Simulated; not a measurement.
Ce:
```yaml
crystal:
  lattice:
    - [0.00000, 2.29623, 2.29623]
    - [2.29623, 0.00000, 2.29623]
    - [2.29623, 2.29623, 0.00000]
  atoms:
    - { symbol: Ce, position: [0.00000, 0.00000, 0.00000] }
```

Relaxed with PBE+D3(BJ). Special points in fractions of this cell's reciprocal vectors: Γ (0.000, 0.000, 0.000); X (0.500, 0.000, 0.500); U (0.625, 0.250, 0.625); K (0.375, 0.375, 0.750); L (0.500, 0.500, 0.500); W (0.500, 0.250, 0.750).

### Question
List the band energies nearest the Fermi level at these points for PBE+D3(BJ) (plane waves, PAW).

### Answer
In eV from the Fermi level; about four levels below and three above (degenerate sets whole), none deeper than 8.9 eV; points with the same levels are listed once.

| k | below | above |
|---|---|---|
| Γ | -2.62 -0.33 | 0.39 0.39 0.39 |
| X | -3.27 -2.61 | 0.55 0.69 0.69 |
| U | -2.43 -0.49 | 0.51 0.64 0.65 |
| L | -2.23 -0.22 | 0.49 0.49 0.84 |
| W | -1.35 -0.01 -0.01 | 0.20 0.77 0.77 |

Space group Fm-3m (fcc (Cu type)). The PBE+D3(BJ) relaxation kept the symmetry of its start. The workflow began spin-polarised and lost its moments. The volume lies over 15 % below that of the usual cell of this phase: another minimum, or an error of the functional. The 4f shell is in the valence. No Hubbard U is applied. The pairwise dispersion correction was not fitted to metals. Spin–orbit coupling is left out wherever it is not named.

Potentials: the later of the program's two PAW sets.
